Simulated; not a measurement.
Data:

SnTe (rock salt)

```
CELL_PARAMETERS angstrom
      0.00000     3.18510     3.18510
      3.18510     0.00000     3.18510
      3.18510     3.18510     0.00000
ATOMIC_POSITIONS crystal
  Te 0.00000 0.00000 0.00000
  Sn 0.50000 0.50000 0.50000
```

In each cell atom 2 (Sn, nearest neighbour Te at 3.185 Å; its periodic images, 4.5 Å or more away, move with it) moves by s·(0.577, 0.577, 0.577) (along Cartesian [111]), the rest being held.

Method: r2SCAN (plane waves to 500 eV, PAW, scalar-relativistic). k mesh 7×7×7 (Γ-centred), Fermi-Dirac smearing 0.05 eV. Energies are smeared free energies. SnTe was relaxed with its symmetry unable to fall. Spin-orbit coupling is left out, though Te is heavy. ΔE is measured from the undisplaced structure.

The scan covers s from -0.960 to 0.960 Å in 11 points.

Problem. Is the energy the same for equal positive and negative displacements?

Solution. Even: the same for both signs. With its periodic images moving along, the atom's site symmetry in this cell is m-3m.

Problem. What force acts on the atom along the line at s = -0.960 Å?

Solution. 2.40 eV/Å.

Problem. What is the energy change at s = 0.960 Å?

Solution. 888.3 meV/cell.

(A displaced cell: forces are minus the slopes of the energy, force constants its curvatures, and phonons follow from these.)
